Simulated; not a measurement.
## Trial inputs on Mg₂CdN₂

All trials start from this input:

```yaml
crystal:
  lattice:
    - [3.5528825911, 0.0, 0.0]
    - [-1.7764412955, 3.0768865806, 0.0]
    - [0.0, 0.0, 5.9838310064]
  atoms:
    - { symbol: Mg, position: [0.66666667, 0.33333333, 0.153442] }
    - { symbol: Mg, position: [0.33333333, 0.66666667, 0.846558] }
    - { symbol: Cd, position: [0.0, 0.0, 0.5] }
    - { symbol: "N", position: [0.66666667, 0.33333333, 0.772231] }
    - { symbol: "N", position: [0.33333333, 0.66666667, 0.227769] }
basis:
  ecutwfc: 420
kpoints:
  mp_grid: { grid: [6, 6, 4] }
hamiltonian:
  xc: pbe
scf:
  occupations: { method: gaussian, width: 0.1 }
output:
  forces: true
  stress: true
  eigenvalues: true
```

Command:

```bash
dft run input.yaml --threads 1 --pin off --max-ram 1331MiB --backend cpu --events-out ev --progress --plain --runs-dir out
```

The run converges in 6 SCF iterations on 24 irreducible k-points: pressure -0.39 GPa, largest force 0.039 eV/Å, gap on the sampled k-points 0.36 eV.

Settings here are deliberately varied, not converged. Each trial's input is given as a difference from the reference's; energies are extrapolated to zero smearing where there is one, and pressure is positive in compression.

Trial 1:

```diff
 basis:
-  ecutwfc: 420
+  ecutwfc: "17 Ry"
 kpoints:
-  mp_grid: { grid: [6, 6, 4] }
+  mp_grid: { grid: [6, 1, 3] }
 hamiltonian:
-  xc: pbe
+  xc: lda
+  dispersion: d2
+  pseudopotentials: { kind: paw, source: dft }
 scf:
-  occupations: { method: gaussian, width: 0.1 }
+  occupations: { method: fixed }
+  max_iter: 85
```

The program refuses the input:

```text
Error: YAML parse error: error: line 18 column 15: hamiltonian.dispersion: `d2` is not `none`, `rvv10`, `d3bj`, `d3bjatm`, `d4` or a map `{method: …, s8: …, a1: …, a2_bohr: …}` (numbers without units, a2 in bohr) or `{method: …, functional: …}`
```

Next try, with these keys changed back:

```diff
 hamiltonian:
-  dispersion: d2
```

The run converges in 8 SCF iterations on 10 irreducible k-points: pressure -10.82 GPa (unreliable at so low a cutoff), largest force 1.647 eV/Å (unreliable too), no gap. It warns that bands overlap at the filling; that the cutoff lies under the recommended one, 870 eV for these potentials; that the bands looked metallic on the way; that the mesh lowers the symmetry.